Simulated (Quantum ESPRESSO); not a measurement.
```yaml
crystal:
  lattice:
    - [0.00000, 4.53744, 4.53744]
    - [4.53744, 0.00000, 4.53744]
    - [4.53744, 4.53744, 0.00000]
  atoms:
    - { symbol: Na, position: [0.12500, 0.62500, 0.62500] }
    - { symbol: Na, position: [0.62500, 0.62500, 0.12500] }
    - { symbol: Na, position: [0.62500, 0.12500, 0.62500] }
    - { symbol: Na, position: [0.62500, 0.62500, 0.62500] }
    - { symbol: W, position: [0.25000, 0.25000, 0.25000] }
    - { symbol: W, position: [0.00000, 0.00000, 0.00000] }
    - { symbol: O, position: [0.90767, 0.36411, 0.36411] }
    - { symbol: O, position: [0.88589, 0.88589, 0.34233] }
    - { symbol: O, position: [0.36411, 0.90767, 0.36411] }
    - { symbol: O, position: [0.88589, 0.88589, 0.88589] }
    - { symbol: O, position: [0.36411, 0.36411, 0.36411] }
    - { symbol: O, position: [0.88589, 0.34233, 0.88589] }
    - { symbol: O, position: [0.36411, 0.36411, 0.90767] }
    - { symbol: O, position: [0.34233, 0.88589, 0.88589] }
```
The cell comes from the Materials Project (a computed structure). It is Na2WO4 in Fd-3m; whether this form has been observed was not checked. Stability against distortions was not tested. The run has no spin polarisation.

A lattice sum over point charges, one formal value an element (Na +1, W +6, O -2), with no Sternheimer factor, costs far less than a self-consistent run. Taken along the main axis of each site's self-consistent tensor, it gives:

| site | V along that axis, point charges (a.u.) |
|---|---|
| Na (atoms 1, 2, 3, 4) | -0.013 |
| O (atoms 7, 8, 9, 10, 11, 12, …) | 0.276 |

Task: How do the values of a PBE PAW density (pw.x of a modified build of Quantum ESPRESSO, JTH datasets) with the all-electron reconstruction of Petrilli and co-workers compare?

Result: 
| site | Vzz, PAW (a.u.) | PAW over point charges |
|---|---|---|
| Na | 0.098 | -7.4 |
| O | 0.209 | 0.8 |
Along that axis the sign differs on Na.  Cores are frozen. Against all-electron runs on small test molecules, this scheme's |Vzz| missed by −2 to +6 % on O. Na had no test against all-electron runs.
